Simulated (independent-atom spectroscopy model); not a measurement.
Calculated thin-foil intensities (RBEB ionisation, xraylib yields and rates) for an ideal detector. Only a fixed set of main lines is modelled (Kα, Kβ; from Sc Lℓ, Lη, Lα, Lβ1-4,6,15, Lγ1-3; from Gd Mα and Mβ, which are rough), and Siegbahn partners within 80 eV are merged at their weighted mean. Lines under 0.5 % are left out. Conditions: 120 keV beam, spectrum up to 20 keV.

**Question.** Which composition gives this spectrum?

| energy (keV) | relative intensity |
| --- | --- |
| 0.677 | 100.0 |
| 1.482 | 2.4 |
| 1.542 | 0.89 |
| 1.694 | 58.9 |
| 1.752 | 25.2 |
| 1.823 | 3.5 |
| 2.270 | 44.5 |
| 2.362 | 23.3 |
| 2.634 | 1.0 |
| 2.984 | 28.1 |
| 3.151 | 10.7 |
| 3.223 | 2.6 |
| 3.348 | 2.6 |
| 3.520 | 1.0 |
| 8.953 | 1.3 |
| 10.172 | 2.5 |
| 10.268 | 22.5 |
| 11.931 | 1.1 |
| 12.213 | 8.6 |
| 12.269 | 4.8 |
| 12.390 | 1.2 |
| 13.375 | 31.7 |
| 14.291 | 1.7 |
| 14.958 | 4.9 |
| 15.185 | 0.56 |

In this model the signal per atom, relative to the largest, is 0.375 for the peak at 0.677, 0.662 for the peak at 1.694, 1.00 for the peak at 2.270, 0.632 for the peak at 2.984.

A. Rb₂Tl₂Ag₃F₄
B. Rb₂Tl₂AgF₁₂
C. Rb₂TlAgF₆
D. Rb₂Tl₂AgF₅

**Answer.** C. Assignments: 0.677 F Kα1,2, 1.482 Rb Lℓ, 1.542 Rb Lη, 1.694 Rb Lα1,2, 1.752 Rb Lβ1, 1.823 Rb Lβ3,4, 2.270 Tl Mα1,2, 2.362 Tl Mβ, 2.634 Ag Lℓ, 2.984 Ag Lα1,2, 3.151 Ag Lβ1, 3.223 Ag Lβ3,4, 3.348 Ag Lβ2,15, 3.520 Ag Lγ1, 8.953 Tl Lℓ, 10.172 Tl Lα2, 10.268 Tl Lα1, 11.931 Tl Lβ4, 12.213 Tl Lβ1, 12.269 Tl Lβ2,15, 12.390 Tl Lβ3, 13.375 Rb Kα1,2, 14.291 Tl Lγ1, 14.958 Rb Kβ1,3, 15.185 Rb Kβ2. Intensity over signal per atom gives F 100.0/0.375 ≈ 270, Rb 58.9/0.662 ≈ 89, Tl 44.5/1.00 ≈ 44, Ag 28.1/0.632 ≈ 44, in the ratio 6 : 2 : 1 : 1.
